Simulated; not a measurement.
Cd2SnO4 (space group Pbam)

```xyz
14
Lattice="5.5712 0.0000 0.0000 0.0000 9.9287 0.0000 0.0000 0.0000 3.1994" Properties=species:S:1:pos:R:3 pbc="T T T"
Cd     0.3368     3.2128     1.5997
Cd     5.2344     6.7159     1.5997
Cd     3.1224     1.7515     1.5997
Cd     2.4488     8.1771     1.5997
Sn     0.0000     0.0000     0.0000
Sn     2.7856     4.9643     0.0000
O      0.7508     8.0098     0.0000
O      4.8204     1.9189     0.0000
O      3.5364     6.8832     0.0000
O      2.0348     3.0455     0.0000
O      1.4648     5.3521     1.5997
O      4.1065     4.5766     1.5997
O      4.2504     9.5409     1.5997
O      1.3208     0.3878     1.5997
```

The slice is a (010) plane (indices of the conventional cell) through the point (0.000, 0.000, 0.000) (fractional), spanned by u = [001] and v = [100] in vectors of this cell: u (3.20 Å) and v (5.57 Å, at 90° to u). It covers one period; positions are fractions (u, v).

Computed with PBEsol (plane waves to 420 eV, PAW, scalar-relativistic). k mesh 5×3×8. These are valence fields of a PAW run, semicore shells included where kept as valence: close to a nucleus they are smooth pseudo fields. Cd2SnO4 was relaxed with its symmetry unable to fall.

**Question.** Sketch the density of the lowest conduction band (whole band as if filled, smooth part) on this plane as a map.

**Answer.** 
```
|23531001353|
|44310000134|
|44101331014|
|21005995001|
|10017997100|
|00003553000|
|00000110000|
|00000000000|
|11000000001|
|11100000011|
|11000000001|
|00000000000|
|00000110000|
|00003553000|
|10017997100|
|21005995001|
|44101331014|
|44310000134|
|23531001353|
|02542002452|
```
Scale: ten equal steps from 0.002 (start of '0') to 0.050 (end of '9'), in the order '0123456789'. Values: density of the lowest conduction band (whole band as if filled, smooth part) in e/Å³. The map has 11 points along u (one character each, u = 0 at the left) and 20 along v (v = 0 in the bottom row).
